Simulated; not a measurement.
Relaxed SiO2 (space group Fd-3m):

```
SiO2
1.0
    0.00000     3.71490     3.71490
    3.71490     0.00000     3.71490
    3.71490     3.71490     0.00000
Si O
2 4
Direct
  0.75000   0.75000   0.75000
  0.50000   0.50000   0.50000
  0.62500   0.62500   0.12500
  0.62500   0.12500   0.62500
  0.62500   0.62500   0.62500
  0.12500   0.62500   0.62500
```

All values below come from PBEsol (plane waves to 420 eV, PAW, scalar-relativistic). k mesh 6×6×6 (Γ-centred), Fermi-Dirac smearing 0.05 eV. SiO2 was relaxed with its symmetry unable to fall. This is a high-temperature form of SiO2.

One atom of the cell was then moved (with its periodic images), all else fixed, and the forces (eV/Å) came out as:

| atom | Fx | Fy | Fz |
|---|---|---|---|
| Si1 | 1.179 | 1.179 | -0.942 |
| Si2 | 3.507 | 3.507 | -3.915 |
| O3 | -6.231 | -6.231 | 6.060 |
| O4 | -0.154 | 0.548 | -0.663 |
| O5 | 1.151 | 1.151 | 0.123 |
| O6 | 0.548 | -0.154 | -0.663 |

Q: Which atom was moved, and by which vector (Å)?

A: O3, by (0.13, 0.13, 0.00), 0.19 Å in all.

(For displaced atoms, the force is minus the slope of the energy, and its curvature is a force constant, which sets phonon frequencies.)
